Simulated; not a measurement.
SnS$_{2}$ (CdI2 type)

```xyz
3
Lattice="3.6607 0.0000 0.0000 -1.8303 3.1703 0.0000 0.0000 0.0000 5.9652" Properties=species:S:1:pos:R:3 pbc="T T T"
Sn     0.0000     0.0000     0.0000
S      0.0000     2.1135     1.4645
S      1.8303     1.0568     4.5006
```

The volume is varied about the relaxed value V₀ at fixed cell shape. The atoms relax within the cell's symmetry.

Method: r2SCAN+rVV10 (plane waves to 500 eV, PAW, scalar-relativistic). k mesh 11×11×6 (Γ-centred), Fermi-Dirac smearing 0.05 eV. Energies are smeared free energies. Compression counts positive. With the shape held, the modulus is that of even scaling; a crystal free to change shape is softer. SnS2 was relaxed with its symmetry unable to fall. The zero of ΔE is the relaxed starting cell.

| V (Å³/atom) | ΔE (meV/atom) |
|---|---|
| 21.691 | 13.5 |
| 22.037 | 7.4 |
| 22.384 | withheld |
| 22.730 | 0.8 |
| 23.076 | 0.0 |
| 23.422 | 0.7 |
| 23.768 | 2.8 |
| 24.114 | 6.2 |
| 24.460 | 10.7 |

### Question
Fit a third-order Birch-Murnaghan form (E₀, V₀, B₀, B₀′ free) to the given rows and predict ΔE at V = 22.384.

### Answer
Least squares on the 8 given rows: ΔE = E₀ + (9V₀B₀/16)·y²·[2 + (B₀′ − 4)y], y = (V₀/V)^(2/3) − 1, with V₀ = 23.080 Å³/atom, B₀ = 46.22 GPa (160.2 GPa = 1 eV/Å³; the term in eV is multiplied by 1000), B₀′ = 4.45, E₀ = 0.00 meV/atom; root-mean-square residual 0.01 meV/atom. At 22.384 the fit gives 3.2 meV/atom; the calculation gives 3.2 meV/atom, the same to the digits shown. For the pressure the fit gives 1.52 GPa against the computed 1.51 GPa.

(Under strain, the slope of the energy per volume gives the stress and its curvature an elastic modulus.)
